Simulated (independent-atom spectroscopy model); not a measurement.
Simulated ion backscattering from a thin film (Rutherford cross sections with L'Ecuyer screening, mean atomic weights, no energy loss or resonances); ideal resolution, and atoms about as light as the ion give no peak. Conditions: 1 MeV ⁴He ions, scattering angle 150°.

Q: Which composition gives this spectrum?

| energy (keV) | relative intensity |
| --- | --- |
| 585 | 4.4 |
| 765 | 10.5 |
| 912 | 100.0 |

In this model the signal per atom, relative to the largest, is 0.0445 for the peak at 585, 0.157 for the peak at 765, 1.00 for the peak at 912.

A. Dy₃Fe₂Si₃
B. DyFe₄Si₂
C. DyFeSi
D. DyFe₂Si₂

A: A. Assignments: 585 Si, 765 Fe, 912 Dy. Intensity over signal per atom gives Si 4.4/0.0445 ≈ 100, Fe 10.5/0.157 ≈ 67, Dy 100.0/1.00 ≈ 100, in the ratio 3 : 2 : 3.
